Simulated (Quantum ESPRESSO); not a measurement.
```xyz
4
Lattice="2.0274 1.1705 6.6343 -2.0274 1.1705 6.6343 0.0000 -2.3410 6.6343" Properties=species:S:1:pos:R:3 pbc="T T T"
In     0.0000     0.0000     9.9563
Ga     0.0000     0.0000     0.0043
P      0.0000     0.0000     2.3799
P      0.0000     0.0000    12.5379
```
Geometry: a computed entry of the Materials Project; it was not checked against measured cells. It is InGaP2 in R3m; whether this form has been observed was not checked. Stability against distortions was not tested.

A lattice sum over point charges, one formal value an element (In +3, Ga +3, P -3), with no Sternheimer factor, costs far less than a self-consistent run. Taken along the main axis of each site's self-consistent tensor, it gives:

```
site         V along that axis, point charges (a.u.)
-----------  ---------------------------------------
In (atom 1)                                   -0.006
Ga (atom 2)                                    0.002
P1 (atom 3)                                    0.017
P2 (atom 4)                                   -0.013
```

How do the values of PBE PAW (JTH datasets; density from pw.x of a modified build of Quantum ESPRESSO, gradients reconstructed from it by a script) compare?


| site | Vzz, PAW (a.u.) | PAW over point charges |
|---|---|---|
| In | 0.129 | -22 |
| Ga | -0.140 | – |
| P1 | 0.140 | 8.1 |
| P2 | -0.101 | 7.7 |
Along that axis the sign differs on In.  Cores are frozen. Against all-electron runs on small test molecules, this scheme's |Vzz| missed by −17 % on In, −8 % on Ga. P had no test against all-electron runs. Spin–orbit coupling is left out, a limit on In.
